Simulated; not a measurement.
# AcSe (rocksalt structure)

Computed with an electronic-structure code (plane waves, PAW, 600 eV cutoff): r²SCAN, scalar-relativistic, no spin polarisation, Γ-centred 10×10×10 mesh, 0.05 eV Gaussian smearing. The datasets are the program's generated set soft_2.

```
Ac Se
1.0
     0.00000    3.15739    3.15739
     3.15739    0.00000    3.15739
     3.15739    3.15739    0.00000
Ac Se
1 1
Direct
  0.50000 0.50000 0.50000
  0.00000 0.00000 0.00000
```

This is a trial structure made by placing the elements on a prototype's sites, so it needn't be the stable form.

The cell is relaxed to zero pressure at this level.

The cell has space group Fm-3m (read at 0.01 Å). In it the stress is 0.06, 0.06, 0.06, 0.00, 0.00, 0.00 GPa and the largest force component 0.000 eV/Å. Each change below starts from this cell, without further relaxation. Stress is in GPa, positive in compression, in the order xx, yy, zz, yz, xz, xy; energies are counted from the cell above and are free energies with the smearing's entropy, which match forces and stress in a metal.

Question: What happens when atom 1 (Ac) is moved by 0.02 Å along x?

Answer: The energy changes by 1.1 meV per cell, and the force on it along the shift is -0.115 eV/Å (−F/u = 5.75 eV/Å²). Stress: 0.09, 0.06, 0.06, 0.00, 0.00, 0.00.
```
atom  Fx (eV/Å)     Fy     Fz
 Ac1     -0.115  0.000  0.000
 Se2      0.115  0.000  0.000
```
In a harmonic crystal the energy would rise by −½F·u = ½ × 5.75 × 0.02² eV = 1.1 meV, which matches.

Question: A single strain component, atoms carried along, gave the stress -0.39, -0.39, -4.22, 0.00, 0.00, 0.00. Which component, and about how large?

Answer: An engineering strain of 3 % in zz; the energy changes by 26.4 meV per cell.

Question: All atoms and the cell are disturbed at random:
```
CELL_PARAMETERS angstrom
-0.04530 3.17329 3.18691
3.19686 0.00920 3.13240
3.19880 3.12074 0.00726
ATOMIC_POSITIONS crystal
Ac 0.50098 0.50070 0.49581
Se 0.99902 0.99930 0.00419
```
Give the energy change, the stress and the forces.

Answer: 16.9 meV per cell; stress -2.85, 0.62, -0.07, -0.23, 0.15, 0.12 GPa.
```
atom  Fx (eV/Å)      Fy      Fz
 Ac1      0.101   0.118  -0.061
 Se2     -0.101  -0.118   0.061
```

No spin–orbit coupling, a notable omission for heavy elements. The cell is a metal with an odd number of electrons, and spin polarisation wasn't tried.

Run times: 4 timed runs behind this (r2SCAN single point; inputs of 2 atoms) took 52 s to 4.1 min of wall time each, on 2 threads of Arm Neoverse N1. Launch command: `dft run input.yaml --threads 2 --pin off --max-ram 3072MiB --backend cpu --events-out ev --progress --plain --runs-dir out`. The hosts were shared, and the program was a development build.
